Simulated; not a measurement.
The relaxed structure here is a generated cell of CoSi2: the first start was made by a random draw of sites in a space group, and the end was not matched to a known phase here, so it may be hypothetical. Known forms of CoSi2 include space group No. 225.

One stationary structure of CoSi2. Space group Pm (No. 6). The numbers are results of PBE (plane waves to 420 eV, PAW, scalar-relativistic), not measurements.

Space group Pm (No. 6); a = 5.1104 Å, b = 3.6146 Å, c = 8.7797 Å, α = γ = 90.00°, β = 94.99°

```csv
atom,site,symmetry,x,y,z
Co,1a,m,0.8788,0.0000,0.8908
Co,1b,m,0.5210,0.5000,0.7884
Co,1b,m,0.6855,0.5000,0.2733
Co,1b,m,0.1929,0.5000,0.2978
Si,1b,m,0.0690,0.5000,0.7766
Si,1a,m,0.7155,0.0000,0.6462
Si,1a,m,0.9392,0.0000,0.1907
Si,1a,m,0.4186,0.0000,0.1919
Si,1b,m,0.7417,0.5000,0.0215
Si,1a,m,0.3495,0.0000,0.9154
Si,1b,m,0.9601,0.5000,0.4981
Si,1b,m,0.4666,0.5000,0.5095
```

For CoSi2, the volume per atom comes out as 13.46 Å³ and the density is 4.73 g/cm³. The band gap is zero (metallic). The density of states at the Fermi level comes out as about 0.47 states/eV/atom (0.05 eV Fermi–Dirac broadening, 9×13×6 k-mesh) and the shortest distances comes out as Co–Si 2.21 Å; Si–Si 2.42 Å; Co–Co 2.55 Å. The k-mesh is 9×13×6.

Band energies at high-symmetry points (eV from the Fermi level; labels of this space group; no spin-orbit coupling), from −5 eV up to 3.2 eV:

```json
[
 {"point": "Γ", "energies": "-3.99 -3.76 -3.42 -3.40 -3.17 -3.09 -3.06 -2.76 -2.49 -2.24 -2.19 -2.16 -1.68 -1.63 -1.47 -1.33 -1.11 -0.97 -0.94 -0.84 -0.66 -0.08 0.01 0.68 0.71 1.75 2.26 2.71 2.82"},
 {"point": "Z", "energies": "-4.79 -4.65 -4.11 -3.81 -3.59 -3.31 -3.06 -3.01 -2.76 -2.67 -2.36 -2.13 -2.02 -2.01 -1.83 -1.53 -1.45 -1.41 -1.23 -1.20 -1.13 -1.12 -1.08 -0.56 -0.08 0.56 1.22 1.59 1.76 1.81 2.27 3.17"},
 {"point": "D", "energies": "-4.91 -4.44 -4.30 -4.24 -4.03 -3.39 -3.26 -2.72 -2.55 -2.36 -2.26 -2.06 -1.99 -1.95 -1.59 -1.52 -1.42 -1.40 -1.28 -1.19 -1.13 -1.09 -1.01 -0.66 -0.18 1.02 1.33 1.43 1.81 2.28 2.59 2.95 3.10 3.21"},
 {"point": "B", "energies": "-4.93 -4.28 -4.08 -3.95 -3.71 -3.43 -3.31 -3.09 -3.06 -2.62 -2.47 -2.26 -2.18 -1.87 -1.76 -1.61 -1.40 -1.31 -1.17 -1.11 -0.94 -0.70 -0.65 -0.42 0.28 0.69 1.42 1.56 1.80 2.50 2.58 3.17 3.19"},
 {"point": "A", "energies": "-4.47 -4.18 -4.10 -3.74 -3.37 -3.08 -3.03 -2.87 -2.82 -2.68 -2.47 -2.33 -2.25 -2.07 -2.03 -2.03 -1.98 -1.73 -1.67 -1.44 -0.80 -0.10 0.14 0.39 0.43 0.60 1.04 1.34 1.43 1.44 1.84 2.25 2.59 3.15 3.16 3.21"},
 {"point": "E", "energies": "-4.62 -4.61 -4.11 -3.95 -3.84 -3.18 -2.89 -2.81 -2.32 -2.25 -2.23 -2.12 -1.98 -1.86 -1.65 -1.58 -1.49 -1.37 -1.34 -1.26 -0.97 -0.75 -0.59 -0.38 -0.27 2.16 2.48 2.83 3.06 3.13"},
 {"point": "C2", "energies": "-4.96 -4.20 -3.63 -3.62 -3.30 -3.24 -2.91 -2.71 -2.60 -2.42 -2.23 -2.22 -2.01 -1.83 -1.55 -1.53 -1.51 -1.49 -1.31 -0.91 -0.88 -0.64 -0.58 -0.06 0.06 1.40 1.66 2.04 2.49 2.65 3.14"},
 {"point": "Y2", "energies": "-4.85 -4.46 -4.14 -4.10 -3.39 -3.16 -3.03 -2.92 -2.73 -2.63 -2.50 -2.32 -2.24 -2.16 -1.92 -1.81 -1.79 -1.71 -1.63 -1.22 -1.08 -0.97 -0.72 0.18 0.67 0.77 1.10 1.19 1.32 1.82 1.97 2.27 2.63 2.69 2.87"}
]
```

No spin polarisation in the result. A magnetic state may lie lower.

It was reached from a disturbed copy of a P6₃/mmc (No. 194) cell, against which it lies -1.09 eV/atom.
